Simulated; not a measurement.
Kick along a soft mode, then relaxed in CsRb₂AlCl₆

Level of theory: DFT PBE, scalar-relativistic, plane waves, PAW. Settings: plane waves to 420 eV, k-mesh 4×4×4 (Γ-centred), Gaussian smearing 0.05 eV. No spin polarisation. Energies are free energies at this smearing, counted from the undisturbed cell; pressure is positive in compression.

Reference structure (relaxed at this level; it needn't be the usual structure):

```
Cs Rb Al Cl
1.0
     0.00000    5.58183    5.58183
     5.58183    0.00000    5.58183
     5.58183    5.58183    0.00000
Cs Rb Al Cl
1 2 1 6
Direct
  0.50000 0.50000 0.50000
  0.75000 0.75000 0.75000
  0.25000 0.25000 0.25000
  0.00000 0.00000 0.00000
  0.78973 0.21027 0.21027
  0.21027 0.21027 0.78973
  0.21027 0.78973 0.78973
  0.21027 0.78973 0.21027
  0.78973 0.21027 0.78973
  0.78973 0.78973 0.21027
```

The atoms are moved along a zone-centre mode of 54i cm⁻¹ (Å):

| atom | ux | uy | uz |
| --- | --- | --- | --- |
| Cs1 | 0.000 | 0.000 | 0.000 |
| Rb2 | 0.000 | 0.000 | 0.000 |
| Rb3 | 0.000 | 0.000 | 0.000 |
| Al4 | 0.000 | 0.000 | 0.000 |
| Cl5 | 0.000 | 0.000 | 0.000 |
| Cl6 | 0.000 | 0.150 | 0.000 |
| Cl7 | 0.000 | 0.000 | 0.000 |
| Cl8 | 0.000 | 0.000 | -0.150 |
| Cl9 | 0.000 | 0.000 | 0.150 |
| Cl10 | 0.000 | -0.150 | 0.000 |

Cell and atoms are then relaxed.

Q: Does the relaxation return to the undisturbed structure?

A: No. It ends 30.0 meV/atom below it. The final space group reads I4/m (tolerance 0.01 Å) and the volume changes by -3.39 %.

Final structure:

```xyz
10
Lattice="0.0000 5.4323 5.4323 5.6934 0.0000 5.4323 5.6934 5.4323 0.0000" Properties=species:S:1:pos:R:3 pbc="T T T"
Cs    5.6934    5.4323    5.4323
Rb    8.5400    8.1484    8.1484
Rb    2.8467    2.7161    2.7161
Al    5.6934   10.8645    5.4323
Cl    2.3784    5.4323    5.4323
Cl    5.6934    6.3478    2.1656
Cl    9.0083    5.4323    5.4323
Cl    5.6934    2.1656    4.5167
Cl    5.6934    8.6989    6.3478
Cl    5.6934    4.5167    8.6989
```

The relaxation, step by step (energy from the first step; small jumps at an unchanged geometry come where the plane waves are selected anew for the new cell):

| step | ΔE (meV/atom) | largest force component (eV/Å) | pressure (GPa) |
| --- | --- | --- | --- |
| 1 | 0.0 | 0.054 | -0.05 |
| 2 | -0.6 | 0.063 | -0.02 |
| 3 | -1.3 | 0.071 | -0.01 |
| 4 | -8.8 | 0.110 | -0.08 |
| 5 | -17.5 | 0.147 | -0.25 |
| 6 | -25.1 | 0.147 | 0.08 |
| 7 | -25.4 | 0.262 | -0.30 |
| 8 | -27.7 | 0.060 | 0.21 |
| 9 | -28.3 | 0.008 | 0.00 |
| 10 | -28.4 | 0.000 | 0.00 |
| 11 | -28.3 | 0.000 | 0.00 |

Cost: 1 run of about 5.6 core-minutes, on Intel Xeon Processor @ 2.50GHz (Skylake/Cascade Lake) (shared hosts).